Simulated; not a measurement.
Sn (space group I4/mmm)

```
CELL_PARAMETERS angstrom
     -1.75980     1.75980     2.07284
      1.75980    -1.75980     2.07284
      1.75980     1.75980    -2.07284
ATOMIC_POSITIONS crystal
  Sn 0.00000 0.00000 0.00000
```

Computed with LDA (plane waves to 420 eV, PAW, scalar-relativistic). Harmonic phonons by density-functional perturbation theory on a 20×20×20 k mesh, in cm⁻¹ and rounded to 5; i marks imaginary ones, q is in fractions of the reciprocal vectors of the cell shown, and the three acoustic modes at Γ are left out. The program warned that its band solver left a few bands short of their tolerance. Sn was relaxed with its symmetry unable to fall. The relaxation of Sn began in Immm and ended in this group. This relaxed cell is a hypothetical form of Sn, not one of its ambient phases, which have space group No. 141 or 227.

Problem. List the wavenumbers at N = (0.5, 0.0, 0.0), X = (0.5, 0.5, 0.0), M = (0.5, 0.5, 0.5), with degeneracies.

Solution. 
```json
[
 {"q": "N = (0.5, 0.0, 0.0)", "wavenumbers (cm⁻¹)": "15, 30, 105"},
 {"q": "X = (0.5, 0.5, 0.0)", "wavenumbers (cm⁻¹)": "15i, 40, 100"},
 {"q": "M = (0.5, 0.5, 0.5)", "wavenumbers (cm⁻¹)": "70 (×2), 110"}
]
```
